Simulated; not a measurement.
FeAgO2:
```
FeAgO2
1.0
    2.81299     0.00000     0.00000
   -1.40650     2.43612     0.00000
    0.00000     0.00000    12.59224
Fe Ag O
2 2 4
Direct
  0.00000   0.00000   0.50000
  0.00000   0.00000   0.00000
  0.66667   0.33333   0.75000
  0.33333   0.66667   0.25000
  0.33333   0.66667   0.42114
  0.66667   0.33333   0.57886
  0.66667   0.33333   0.92114
  0.33333   0.66667   0.07886
```
The run started spin-polarised and ended ferromagnetic with low-spin Fe (about 1 μB per Fe, 2.12 μB per cell). All the spin orders compared were low-spin, whereas Fe³⁺ in the real compound is high-spin; the cell and the levels here are those of the low-spin state.

Relaxed with PBEsol. Special points in fractions of this cell's reciprocal vectors: Γ (0.000, 0.000, 0.000); M (0.500, 0.000, 0.000); K (0.333, 0.333, 0.000); A (0.000, 0.000, 0.500); L (0.500, 0.000, 0.500); H (0.333, 0.333, 0.500).

Q: List the band energies nearest the Fermi level at these points for the unnamed program at the PBEsol level (PAW).

A: In eV from the Fermi level; about four levels below and three above (degenerate sets whole), none deeper than 8.9 eV; points with the same levels are listed once.

| k | below | above |
|---|---|---|
| Γ ↑ | -1.97 -1.97 -1.96 -1.96 -1.94 -0.88 | 0.79 1.33 1.80 1.80 |
| M ↑ | -1.33 -1.33 -0.95 -0.91 | 1.40 1.42 1.74 |
| K ↑ | -0.94 -0.94 -0.69 -0.69 | 1.27 1.27 1.36 1.36 |
| A ↑ | -1.96 -1.96 -1.96 -1.96 -1.30 -1.30 | 0.97 0.97 1.85 1.85 1.85 1.85 |
| L ↑ | -1.33 -1.33 -0.92 -0.92 | 1.41 1.41 1.80 1.80 |
| H ↑ | -0.96 -0.96 -0.67 -0.67 | 1.21 1.21 1.40 1.40 |
| Γ ↓ | -0.90 -0.90 -0.90 -0.90 | 0.20 1.20 1.33 |
| M ↓ | -0.89 -0.75 -0.07 -0.07 | 0.21 0.21 1.78 |
| K ↓ | -2.19 -2.19 -0.49 -0.48 | 0.14 0.14 0.25 0.25 |
| A ↓ | -0.90 -0.90 -0.90 -0.90 -0.45 -0.45 | 1.22 1.22 2.41 2.41 2.41 2.41 |
| L ↓ | -0.80 -0.80 -0.07 -0.07 | 0.21 0.21 1.81 1.81 |
| H ↓ | -2.19 -2.19 -0.48 -0.48 | 0.12 0.12 0.27 0.27 |

Space group P6_3/mmc. The first step of the workflow began from a Materials Project structure, measured or hypothetical; the Crystallography Open Database files this formula in space group No. 194, but the cells were not matched. Whether it is the stable phase at ambient conditions was not checked. The PBEsol relaxation kept the symmetry of its start; whether a distortion lowers the energy is not shown. Spin order of the final state: ferromagnetic, chosen from 4 collinear starts compared on coarse meshes (ties went to the first, and starts can fall back to one state), not a proven ground state. No Hubbard U is applied. The compound may be a true metal, but semilocal functionals without U, or a wrong spin order, can also close a gap. Scalar-relativistic: spin–orbit coupling is off unless named, which matters more the heavier the elements.

Potentials: the later of the program's two PAW sets.
